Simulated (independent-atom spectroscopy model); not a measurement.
# Neutron scattering length density of TiN

Material: TiN, density 5.22 g/cm³ (nominal value). Calculated from tabulated bound coherent scattering lengths (real part) and cross sections, with absorption scaled as 1/v; nuclear scattering only.

Input settings:

```yaml
task: "neutron"
elements: ["Ti", "N"]
counts: [1, 1]
density: 5.22   # g/cm^3
wavelength: 2.36   # A
hydrogen: "none present"
```

Wavelength 2.36 Å.

| Quantity | Value |
| --- | --- |
| Scattering length density | 3.04 × 10⁻⁶ Å⁻² |
| Critical q | 0.0124 Å⁻¹ |
| Absorption coefficient | 0.533 cm⁻¹ |
| Incoherent coefficient | 0.171 cm⁻¹ |
| N × coherent cross section (no crystal structure) | 0.634 cm⁻¹ |
| 1/e length, absorption and incoherent | 14.2 mm |
| X-ray scattering length density at Cu Kα (rₑNΣf₁, Henke) | 41.9 × 10⁻⁶ Å⁻² |
